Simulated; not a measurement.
## Mn$_{3}$Al: how the energy converges with the cutoff

Mn$_{3}$Al, Fm-3m, a = 5.716 Å. The structure is a Materials Project entry; whether it is the stable form wasn't checked. The program: PBEsol, PAW, cutoff varied, Γ-centred 12×12×12 mesh on 4 atoms, Gaussian smearing 0.10 eV; collinear spin, largest moment 2.3 μB, opposite moments cancel in the cell. Single points at one geometry, the cutoff alone changed; ΔE is the energy at zero smearing over the run at 850 eV (runs within 0.3 meV/atom of it are left out). The runs up to 380 eV lie under the cutoff recommended for these PAW datasets.

| cutoff (eV) | ΔE (meV/atom) |
| --- | --- |
| 250 | 1167.26 |
| 300 | 146.89 |
| 350 | 13.17 |
| 380 | 3.27 |
| 420 | ? |
| 460 | 1.03 |
| 520 | 0.63 |
| 600 | 0.34 |

Problem. Assume ΔE falls exponentially with the cutoff, fit y = ln ΔE against x, the cutoff in eV, to the other rows, and predict the missing value.

Solution. y = 7.062, 4.990, 2.578, 1.185, 0.030, -0.462, -1.079. Means x = 408.6, y = 2.0434; Σ(Δx)² = 92886, ΣΔxΔy = -2103; the slope is their ratio. y = 11.29 − 0.02264 x, a factor of ten per 102 eV. At 420 eV this gives ΔE = 5.94 meV/atom. The run gave 1.39, a ratio of 4.27. Between neighbouring rows the decay runs from a factor of ten per 48 eV to one per 307 eV, so one exponential is only a rough guide.

Time and hardware: 12 of the runs behind this (PBEsol single point; inputs of 4 atoms) took 22 s to 2.2 min of wall time each (median 59 s), on one thread of AMD EPYC (Zen 3) or Intel Xeon 6975P-C (Granite Rapids). Launch command: `dft run input.yaml --threads 1 --pin off --max-ram 2560MiB --backend cpu --events-out ev --progress --plain --runs-dir out`. The hosts were shared, and the program was a development build.
